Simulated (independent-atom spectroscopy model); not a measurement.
Model calculation of the angle-resolved photoelectron peak ratio of a uniform film on a substrate, with effective attenuation lengths from TPP-2M inelastic mean free paths (nominal band gaps) corrected for elastic scattering by the single-scattering albedo, Dirac-Hartree-Slater cross sections, magic-angle geometry in the dipole approximation. Angles are from the surface normal. Film Co (8.75 g/cm³) on MgO (3.58 g/cm³), photon energy 1253.6 eV, peaks Co 2p3/2 (film) and O 1s (substrate).

Attenuation lengths: 0.657 nm for the film peak in the film, 0.920 nm for the substrate peak in the film and 1.59 nm in the substrate.

**Question.** The model is R = R∞·[1 − exp(−d/(L_f cos θ))]/exp(−d/(L_s cos θ)), with L_f and L_s the lengths of the film and substrate peaks in the film, and R∞ = 2.865 the ratio of the two bulk signals. How thick is the film?

```
emission angle (°)  film/substrate ratio
                 0                  13.1
                10                  13.5
                20                  14.8
                30                  17.5
                40                  22.8
                45                  27.6
                50                  35.1
                55                  48.2
```

**Answer.** d = 1.5 nm. At normal emission 1 − exp(−d/L_f) = 0.898 and exp(−d/L_s) = 0.196, which gives R ≈ 13.1.
